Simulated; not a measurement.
A starting guess for In2TeO2:

```yaml
crystal:
  lattice:
    - [3.80187, 0.00000, 0.00000]
    - [-1.90093, 3.29252, 0.00000]
    - [0.00000, 0.00000, 6.51890]
  atoms:
    - { symbol: In, position: [0.66667, 0.33333, 0.78038] }
    - { symbol: In, position: [0.33333, 0.66667, 0.21962] }
    - { symbol: Te, position: [0.00000, 0.00000, 0.50000] }
    - { symbol: O, position: [0.66667, 0.33333, 0.12817] }
    - { symbol: O, position: [0.33333, 0.66667, 0.87183] }
```

Task: What pressure and largest force component does the unnamed program at the PBEsol level (PAW) find here?

Result: 5.7 GPa and 2.29 eV/Å.

Task: Cell and atoms are relaxed under the start's symmetry. What changes?

Result: The volume grows by 6.8 % and the energy changes by -113 meV/atom; space group P-3m1. Structure at the end of this first relaxation, on a coarse k-mesh:
```yaml
crystal:
  lattice:
    - [3.73875, 0.00000, 0.00000]
    - [-1.86937, 3.23785, 0.00000]
    - [0.00000, 0.00000, 7.19665]
  atoms:
    - { symbol: In, position: [0.66667, 0.33333, 0.80826] }
    - { symbol: In, position: [0.33333, 0.66667, 0.19174] }
    - { symbol: Te, position: [0.00000, 0.00000, 0.50000] }
    - { symbol: O, position: [0.66667, 0.33333, 0.11881] }
    - { symbol: O, position: [0.33333, 0.66667, 0.88119] }
```

The start of the workflow was typed in or built on a structure type; neither database checked (COD, Materials Project) lists it. Its standing as an ambient phase is unchecked. The PBEsol relaxation kept the symmetry of its start; whether a distortion lowers the energy is not shown. Scalar-relativistic: spin–orbit coupling is off unless named, which matters more the heavier the elements.

Potentials: the earlier of the program's two PAW sets. The files were generated under PBE; for other functionals the program regenerates the frozen cores, and for LDA and PBEsol the local potential too.
